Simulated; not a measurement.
A starting guess for MoSe:

```
CELL_PARAMETERS angstrom
      3.07604     0.00000     0.00000
      0.00000     3.07604     0.00000
      0.00000     0.00000     3.07604
ATOMIC_POSITIONS crystal
  Mo 0.00000 0.00000 0.00000
  Se 0.50000 0.50000 0.50000
```

Q: What pressure does the unnamed program at the PBE level (PAW) find here?

A: 14.6 GPa.

Q: Cell and atoms are relaxed under the start's symmetry. What changes?

A: The volume grows by 7.0 % and the energy changes by -43 meV/atom; space group Pm-3m. Structure at the end of this first relaxation, on a coarse k-mesh:
```
CELL_PARAMETERS angstrom
      3.14625     0.00000     0.00000
      0.00000     3.14625     0.00000
      0.00000     0.00000     3.14625
ATOMIC_POSITIONS crystal
  Mo 0.00000 0.00000 0.00000
  Se 0.50000 0.50000 0.50000
```

A made-up cell: these elements were put on the sites of a structure type; neither database checked (COD, Materials Project) lists it. Whether it is the stable phase at ambient conditions was not checked. Symmetry was held in the PBE relaxation; its stability against distortions is not shown here. The run is not spin-polarised.

Potentials: the earlier of the program's two PAW sets.
